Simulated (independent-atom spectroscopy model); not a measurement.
Calculated for a thin film: kinematic factor at the mean atomic weight, Rutherford cross section in the laboratory frame with L'Ecuyer screening, area = atoms × cross section. Energy loss, isotope splitting and nuclear resonances are left out, resolution is ideal, and atoms about as light as the ion give no peak. Conditions: 2 MeV ⁷Li ions, scattering angle 170°.

Question: Every element of the compound shows at least one peak. Which elements are present, and in what ratio?

```
energy (keV)  relative intensity
        1304                87.6
        1361               100.0
        1454                70.8
```

In this model the signal per atom, relative to the largest, is 0.619 for the peak at 1304, 0.706 for the peak at 1361, 1.00 for the peak at 1454.

Answer: SrZn₂Ge₂. Assignments: 1304 Zn, 1361 Ge, 1454 Sr. Intensity over signal per atom gives Zn 87.6/0.619 ≈ 140, Ge 100.0/0.706 ≈ 140, Sr 70.8/1.00 ≈ 71, in the ratio 2 : 2 : 1.
